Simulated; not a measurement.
PaSi₃ (AuCu3-type structure)

The computed numbers are results of PBEsol, scalar-relativistic (collinear spin) in a plane-wave PAW code at 420 eV, Γ-centred 8×8×8 mesh, 0.05 eV Gaussian smearing; PAW files: the program's generated set soft_2.

```
Pa Si
1.0
     4.07581    0.00000    0.00000
     0.00000    4.07581    0.00000
     0.00000    0.00000    4.07581
Pa Si
1 3
Cartesian
  0.0000 0.0000 0.0000
  0.0000 2.0379 2.0379
  2.0379 2.0379 0.0000
  2.0379 0.0000 2.0379
```

The cell came from substitution into a structure type; whether the compound takes it is for experiment to say.

Magnetic state: non-magnetic, site spin moments none.

The cell is relaxed to zero pressure at this level.

The cell has space group Pm-3m (read at 0.01 Å). In it the stress is -0.09, -0.09, -0.09, 0.00, 0.00, 0.00 GPa and the largest force component 0.000 eV/Å. Each change below starts from this cell, without further relaxation. Stress is in GPa, positive in compression, in the order xx, yy, zz, yz, xz, xy; energies are counted from the cell above and are free energies with the smearing's entropy, which match forces and stress in a metal.

Problem. One atom was moved along a Cartesian axis, and these forces appeared. Which atom, and about how far?
```
atom  Fx (eV/Å)      Fy     Fz
 Pa1      0.000   0.024  0.000
 Si2      0.000   0.037  0.000
 Si3      0.000   0.037  0.000
 Si4      0.000  -0.098  0.000
```

Solution. Atom 4 (Si) is moved by 0.05 Å along y; the energy changes by 2.5 meV per cell.

Problem. What stress follows from an engineering strain of -2 % in xy, atoms carried along?

Solution. -0.01, -0.01, -0.13, 0.00, 0.00, 2.08 GPa; the energy changes by 8.7 meV per cell.
The change of the stress over the strain gives a clamped-atom stiffness of about 104 GPa for this component.
In a harmonic crystal the energy would rise by V(½Cε² − σ₀ε), with σ₀ the stress of the unstrained cell, = 8.8 meV, which matches.

Scalar-relativistic only: spin–orbit splittings of the heavy atoms' levels are missing. The starting moments died out; a magnetic state reached from other starts isn't excluded.

Time and hardware: 3 timed runs behind this (inputs of 4 atoms) took 6.9 to 7.5 s of wall time each, on 4 threads of Arm Neoverse V2. Launch command: `dft run input.yaml --threads 4 --pin off --max-ram 4096MiB --backend cpu --events-out ev --progress --plain --runs-dir out`. The hosts were shared, and the program was a development build.
